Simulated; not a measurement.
YCu (CsCl type, Pm-3m) at seven volumes, the unnamed program at the r²SCAN level (PAW), scaled uniformly. One row is withheld.

```json
[
 {"V (Å³/atom)": "18.895", "P (GPa)": "8.53"},
 {"V (Å³/atom)": "19.518", "P (GPa)": "5.25"},
 {"V (Å³/atom)": "20.141", "P (GPa)": "2.43"},
 {"V (Å³/atom)": "20.764", "P (GPa)": "0.00"},
 {"V (Å³/atom)": "21.387", "P (GPa)": "-2.10"},
 {"V (Å³/atom)": "22.009", "P (GPa)": "?"},
 {"V (Å³/atom)": "22.632", "P (GPa)": "-5.45"}
]
```

### Question
Fit the shown pressures and predict the withheld one.

### Answer
P = (3/2)B₀(x^(7/2) − x^(5/2))[1 + (3/4)(B′ − 4)(x − 1)] with x = (V₀/V)^(2/3). Least squares on the six rows gives V₀ = 20.764 Å³/atom, B₀ = 75.0 GPa, B′ = 3.96. At V = 22.009, x = 0.9619 and P = -3.89 GPa. The run itself gave -3.90 GPa.

The first step of the workflow began from a Materials Project structure; the Crystallography Open Database copy checked does not list it. YCu is nonetheless a known ordered intermetallic of the CsCl type. Whether it is the stable phase at ambient conditions was not checked. The r²SCAN relaxation kept the symmetry of its start; of distortions, only those at the zone centre were tested. The run is not spin-polarised.

Potentials: the later of the program's two PAW sets.
